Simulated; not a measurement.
An input for a plane-wave PAW code:

```yaml
crystal:
  lattice:
    - [4.8446651978, 0.0, 0.0]
    - [-2.4223325989, 4.1956031341, 0.0]
    - [0.0, 0.0, 5.2456196852]
  atoms:
    - { symbol: Ra, position: [0.0, 0.0, 0.0] }
    - { symbol: Si, position: [0.3333333333, 0.6666666667, 0.5] }
    - { symbol: Si, position: [0.6666666667, 0.3333333333, 0.5] }
basis:
  ecutwfc: 600
  ecutrho_ratio: 5
kpoints:
  mp_grid: { grid: [4, 4, 4] }
hamiltonian:
  xc: pbe
scf:
  occupations: { method: gaussian, width: 0.05 }
output:
  forces: true
  stress: true
  eigenvalues: true
```

Launched as:
```sh
dft run input.yaml --threads 2 --pin off --max-ram 3072MiB --backend cpu --events-out ev --progress --plain --runs-dir out
```

The cell came from substitution into a structure type; whether the compound takes it is for experiment to say.

What the program printed, in part:

```
Pseudopotentials: kind: paw
Pseudopotential: Ra, paw, valence charge 20, recommended cutoff 540 eV (normal), Ra.paw
Pseudopotential: Si, paw, valence charge 4, recommended cutoff 420 eV (normal), Si.paw
Crystal: 3 atoms, lattice volume = 106.624 Å³
Basis set: ecut = 600 eV, 3549 PW (Γ), exchange–correlation on 90×90×96 points (8 copies of the dense FFT grid, shifted against one another)
Bands: 18, of which v1, the nominal top of the filled ones, is band 14 counted from 1 (13 counted from 0)
Symmetry: 24 space group operations
Space group: P6/mmm (ITA 191), of the structure as read, at distance tolerance 4.7e-5 Å
k-points: 12 of 64
Initial density: superposition of atomic densities (chi_scale 0.1, normalization cell, long waves kept (reshape's long-wave potential 0.00 eV rms))
Initial wavefunctions: pseudopotential atomic-orbital guess
Functional: x = pbe(κ = 0.804, μ = 0.21951), c = pbe(β = 0.06672)
```

```
SCF iter   1: F=—  HF=-16629.848469 eV  |F-HF|=—  |Δ(HF+E_count)|=         —  Δρ=1.51e-2  dr2=3.45e-1  ethr=3.10e-3  ⟨swp⟩=6.8  Hψ=1259  notcnv=0
SCF iter   2: F=—  HF=-16629.786642 eV  |F-HF|=—  |Δ(HF+E_count)|=   6.18e-2  Δρ=8.74e-3  dr2=1.02e-1  ethr=1.23e-3  ⟨swp⟩=3.0  Hψ=383  notcnv=0  defer=1
SCF iter   3: F=—  HF=-16629.776492 eV  |F-HF|=—  |Δ(HF+E_count)|=   1.02e-2  Δρ=1.43e-3  dr2=3.90e-3  ethr=3.65e-4  ⟨swp⟩=3.0  Hψ=407  notcnv=0  defer=1
SCF iter   4: F=—  HF=-16629.777571 eV  |F-HF|=—  |Δ(HF+E_count)|=   1.08e-3  Δρ=2.45e-4  dr2=9.34e-5  ethr=1.39e-5  ⟨swp⟩=2.0  Hψ=283  notcnv=0  defer=1
SCF iter   5: F=—  HF=-16629.777686 eV  |F-HF|=—  |Δ(HF+E_count)|=   1.15e-4  Δρ=5.95e-5  dr2=5.51e-6  ethr=3.33e-7  ⟨swp⟩=2.0  Hψ=320  notcnv=0  defer=1
SCF iter   6: F=-16629.777690 eV  HF=-16629.777690 eV  |F-HF|=5.09e-9  |Δ(HF+E_count)|=   4.15e-6  Δρ=8.13e-6  dr2=9.62e-8  ethr=3.57e-10  ⟨swp⟩=7.0  Hψ=1377  notcnv=0
```

```
SCF 1 converged in 6 iterations: F = -16629.777690 eV  dr2 = 9.62e-8
SCF converged after 6 iterations
Free energy (F): -16629.777690 eV
E sigma→0 (E₀):  -16629.777690 eV
Entropy (-TS):   -0.000001 eV ( 0.000 meV/atom)
Fermi energy:    6.563108 eV
--- Forces (eV/Å), atoms counted from 1 ---
  atom   1  Ra     0.00000000     0.00000000     0.00000000
  atom   2  Si     0.00000000     0.00000000     0.00000000
  atom   3  Si     0.00000000     0.00000000     0.00000000
--- Stress (GPa, compression-positive) ---
       -7.645762       0.000000       0.000000
        0.000000      -7.645762       0.000000
        0.000000       0.000000      -3.854811
  P = ⅓ Tr σ = -6.3821 GPa (-63.821 kbar)
```

In short (PBE): pressure -6.4 GPa, gap on the mesh zero (metallic).

Run time: 1.6 s on 2 threads of Arm Neoverse V1 (shared host), peak memory 0.55 GiB.

Total energies depend on the potentials used, so only differences within one code and one set of settings carry meaning.

No spin–orbit coupling, a notable omission for heavy elements. The k-mesh is coarse, so small energy differences aren't converged.
